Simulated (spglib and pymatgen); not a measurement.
Space group Pn-3m, origin choice 1 (No. 224); a = b = c = 5.2740 Å, α = β = γ = 90.00°

```json
[
 {"atom": "S", "site": "2a", "symmetry": "-43m", "x": "0.0000", "y": "0.0000", "z": "0.0000"},
 {"atom": "Au", "site": "4c", "symmetry": ".-3m", "x": "0.7500", "y": "0.7500", "z": "0.7500"}
]
```

The cell is strained by -3 % along [001]; perpendicular directions and fractional coordinates are kept.

Give the symmetry of the changed crystal and its independent sites.

Tetragonal, point group 4/mmm (order 16, from 48), Pearson symbol tP6. Sites in one of the equivalent settings:

Space group P4₂/nnm, origin choice 1 (No. 134); a = b = 5.274 Å, c = 5.116 Å, α = β = γ = 90.00°

```json
[
 {"atom": "S", "site": "2a", "symmetry": "-42m", "x": "0.0000", "y": "0.0000", "z": "0.0000"},
 {"atom": "Au", "site": "4f", "symmetry": "..2/m", "x": "0.7500", "y": "0.7500", "z": "0.7500"}
]
```

Coordinates from mp-947 of the Materials Project (computed, not measured). By spglib and pymatgen, symprec 0.01 Å.
